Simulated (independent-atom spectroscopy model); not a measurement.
**X-ray fluorescence of LiGdSn**

Material: LiGdSn, density 6.511 g/cm³ (from a DFT-relaxed cell). Calculated with the Sherman equation for a thick sample under monochromatic light: primary fluorescence only, ideal detector. Only a fixed set of main lines is modelled (Kα, Kβ; from Sc Lℓ, Lη, Lα, Lβ1-4,6,15, Lγ1-3; from Gd Mα and Mβ, which are rough), and Siegbahn partners within 80 eV are merged at their weighted mean. Lines under 1 keV or 0.3 % are left out.

Conditions: 22.163 keV photons, incidence 30°, take-off 60° from the surface.

| energy (keV) | assignment | relative intensity | depth (μm) |
| --- | --- | --- | --- |
| 1.185 | Gd Mα1,2 | 0.62 | 0.40 |
| 3.443 | Sn Lα1,2 | 9.0 | 1.8 |
| 3.663 | Sn Lβ1 | 4.7 | 2.1 |
| 3.734 | Sn Lβ3,4 | 4.9 | 2.2 |
| 3.905 | Sn Lβ2,15 | 1.4 | 2.4 |
| 4.132 | Sn Lγ1 | 0.50 | 1.8 |
| 4.376 | Sn Lγ2,3 | 0.79 | 1.8 |
| 5.362 | Gd Lℓ | 3.1 | 2.6 |
| 6.050 | Gd Lη | 1.7 | 3.4 |
| 6.054 | Gd Lα1,2 | 100.0 | 3.4 |
| 6.687 | Gd Lβ4 | 20.7 | 4.3 |
| 6.713 | Gd Lβ1 | 80.5 | 4.4 |
| 6.832 | Gd Lβ3 | 31.0 | 4.5 |
| 6.867 | Gd Lβ6 | 1.3 | 4.6 |
| 7.102 | Gd Lβ2,15 | 24.2 | 4.9 |
| 7.790 | Gd Lγ1 | 12.9 | 4.0 |
| 8.098 | Gd Lγ2,3 | 10.3 | 3.6 |

The depth is the 1/e sampling depth of each line in this geometry.

No peak is listed for Li: its lines are not excited, lie outside the range or fall under the cut.
